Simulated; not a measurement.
Be$_{2}$C (fluorite or antifluorite type, Fm-3m) under volume change, r²SCAN in a plane-wave PAW code, scaled uniformly.

```csv
V (Å³/atom),E − E(relaxed) (meV/atom),P (GPa)
6.118,40.4,22.97
6.320,17.1,14.25
6.521,4.1,6.64
6.723,0.0,-0.01
6.925,3.7,-5.81
7.127,14.3,-10.90
7.328,30.9,-15.34
```

Problem. What does a third-order Birch–Murnaghan fit give for V₀, B₀ and B′?

Solution. V₀ = 6.72 Å³/atom, B₀ = 207 GPa, B′ = 3.5.

Symmetry was held in the r²SCAN relaxation; phonons on a q-mesh show no instability.

Potentials: the later of the program's two PAW sets.
